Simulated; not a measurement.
**From formation energies to a reaction energy: Hf3Ge**

The calculation used DFT PBE, scalar-relativistic, plane waves, PAW. All cells share a 420 eV cutoff and Γ-centred k meshes spaced at most about 0.3 Å⁻¹ (about 0.25 or finer for metals, 2π included). No spin polarisation.

The zero of energy is the elements' standard structures at the same level; no fitted shifts are applied.

These are static total energies at zero pressure. Spin–orbit coupling, which can matter for Hf, is left out.

A trial structure of Hf3Ge (reached from: random cell; relaxed: space group P-6m2 (No. 187), a = 3.184 Å, c = 9.577 Å) has a formation energy of -0.182 eV/atom. At its composition the lowest mixture among the elements and 6 reference phases computed alike (others may be missing) consists of these:

```
         phase             source  ΔE_f (eV/atom)
    Hf (solid)            element          -0.001
Hf2Ge (I4/mcm)  Materials Project          -0.651
```

The lowest database cell of Hf (-0.001) lies slightly below the reference, hence the non-zero entry.

Q: Write the balanced decomposition and find its energy per atom, per formula unit and per mole of formula units.

A: Balancing Hf and Ge gives Hf3Ge → Hf + Hf2Ge. The left side holds 4 atoms, and the products take 1/4 (Hf) and 3/4 (Hf2Ge) of them. The mixture therefore lies at 1/4 × (-0.001) + 3/4 × (-0.651) = -0.489 eV/atom. The reaction energy is -0.489 − (-0.182) = -0.307 eV/atom. Times 4 atoms that is -1.228 eV per Hf3Ge, and times 96.485 it is -118 kJ per mole of Hf3Ge. Decomposition is downhill, so the trial structure is unstable against this mixture.
